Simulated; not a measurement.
Input file for the program:

Input:
```yaml
crystal:
  lattice:
    - [0.0, 2.1282853081, 2.1282853081]
    - [2.1282853081, 0.0, 2.1282853081]
    - [2.1282853081, 2.1282853081, 0.0]
  atoms:
    - { symbol: Ti, position: [0.0, 0.0, 0.0] }
    - { symbol: O, position: [0.5, 0.5, 0.5] }
kpoints:
  mp_grid: { grid: [16, 16, 16] }
hamiltonian:
  xc: r2scan
  pseudopotentials: { kind: paw }
scf:
  occupations: { method: gaussian, width: 0.05 }
checkpoint: { read: metal.run }
output: { write_density: true, elf: true, volumetric_format: npy }
```

Output (shortened):

```
Pseudopotentials: kind: paw
Pseudopotential: Ti, paw, valence charge 12
Pseudopotential: O, paw, valence charge 6
Functional definition: r2SCAN
Crystal: 2 atoms, lattice volume = 19.281 Å³
Basis set: ecut = 500 eV, 531 PW (Γ), exchange–correlation on 96×96×96 points (64 copies of the dense FFT grid, shifted against one another)
Bands: 17, of which v1, the nominal top of the filled ones, is band 9 counted from 1 (8 counted from 0)
Symmetry: 48 space group operations
Space group: Fm-3m (ITA 225), of the structure as read, at distance tolerance 2.7e-5 Å
k-points: 145 of 4096
PAW frozen core: Ti, regenerated for the run's functional
PAW frozen core: O, regenerated for the run's functional
Initial density: read from a saved state, or passed on in memory by an earlier SCF of this step, an earlier step, the calling program or the single point that …
Stability of the state it starts from, as read at its close in the unpolarized treatment …
Initial wavefunctions: pseudopotential atomic-orbital guess
Eigensolver: davidson
Functional: x = r2scan, c = r2scan; τ floored in thin density (d = 2e-4 eV/Å³)
iter 1 solved again at ethr=1.19e-8 eV; its pass at ethr=3.10e-3 eV (dr2=2.14e-6 eV) is discarded
SCF iter   1: F=—  HF=-3075.352438 eV  |F-HF|=—  |Δ(HF+E_count)|=         —  Δρ=2.97e-7  dr2=1.69e-11  dr2_τ=9.19e-13  ethr=1.19e-8  ⟨swp⟩=2.9  Hψ=16495  notcnv=0
all-band conjugate gradients solve this SCF's bands
preconditioner: auto → none
SCF iter   2: F=-3075.352438 eV  HF=-3075.352438 eV  |F-HF|=5.46e-12  |Δ(HF+E_count)|=  8.91e-11  Δρ=2.08e-7  dr2=6.39e-12  dr2_τ=1.25e-12  ethr=1.00e-12  ⟨swp⟩=3.8  Hψ=6738  notcnv=0
SCF 1 converged in 2 iterations: F = -3075.352438 eV  dr2 = 6.39e-12
SCF converged after 2 iterations
Free energy (F): -3075.352438 eV
Harris-Foulkes:  -3075.352438 eV  (|F-HF|=5.46e-12)
Internal energy: -3075.350877 eV  (E = F + TS)
E sigma→0 (E₀):  -3075.351657 eV
Entropy (-TS):   -0.001562 eV (-0.781 meV/atom)
Fermi energy:    17.950333 eV
--- Per-component energies (eV) ---
  E_band       = -109.479198
  E_kinetic    = 454.719428
  E_local      = -901.058046  (includes V_loc(G=0)·N_el)
  E_nonlocal   = 56.935567
  E_hartree    = 362.007340
  E_xc         = -168.062319
  E_vxc        = -240.533366  (∫ρ·V_xc dr)
  E_paw        = -1218.261339  (= ΣΔE_a)
  E_vpaw       = -219.268989  (= ΣTr[D̂ρ^β])
  E_aug_tail   = 0.001214  (compensation charges beyond the density's cutoff)
  E_vtau       = 15.710298  (kinetic-family band-sum trace: ∫τ·v_τ [+ j·A + Jᵃ·Aᵃ] dr)
  E_ewald      = -1661.347323
  E_core_change = -0.285398  (= ΣΔE_core)
  E_smearing   = -0.001562  (= −TS)
  E_closure    =  0.000000  (closes the sum)
  Σ components = -3075.352438   (vs F -3075.352438, Δ=0.00e0)
  [band-id]    e_kinetic+e_local+e_nonlocal+2·e_hartree+e_vxc+e_vpaw+e_augmentation_tail+e_vtau = -109.479215   (vs E_band -109.479198, Δ=-1.72e-5)
--- Band table (eV; the first three rows and the last of 145) ---
  k-point 0: bands = ["-42.5374", "-17.5335", "-17.5335", "-17.5335", "-5.9300", "11.7466", "11.7466", "11.7466", "16.8830", "16.8830", "16.8830", "18.4576", "18.4576", "19.1909", "30.7827", "37.7674", "37.7674"]
  k-point 1: bands = ["-42.5337", "-17.5632", "-17.5354", "-17.5354", "-5.8765", "11.5177", "11.6324", "11.6324", "16.9242", "16.9613", "16.9613", "18.6128", "18.6128", "19.4133", "30.8535", "37.6320", "37.6586"]
  k-point 2: bands = ["-42.5233", "-17.6470", "-17.5410", "-17.5410", "-5.7239", "10.9263", "11.3326", "11.3326", "17.0348", "17.1811", "17.1811", "19.0397", "19.0397", "20.0076", "30.9456", "37.2811", "37.2811"]
  k-point 144: bands = ["-42.4090", "-17.9043", "-17.9043", "-17.7875", "-4.9501", "9.6096", "9.6917", "9.6917", "17.6484", "17.6484", "19.9351", "19.9679", "21.1934", "28.5550", "28.5550", "29.6430", "33.2403"]
  band table: 17 of 17 bands, residual norms ≤ 1.0e-3 eV
```

Cost: about 4 core-seconds (a rough figure) on shared cores.

The workflow started from an entry of the Crystallography Open Database (COD), which files this formula under 2 space groups. Its standing as an ambient phase is unchecked. Symmetry was held in the r²SCAN relaxation; of distortions, only those at the zone centre were tested. No spin polarisation was allowed. Without spin polarisation and U, an open-shell compound can come out a false metal.

Potentials: the later of the program's two PAW sets.

The program is a plane-wave DFT code.
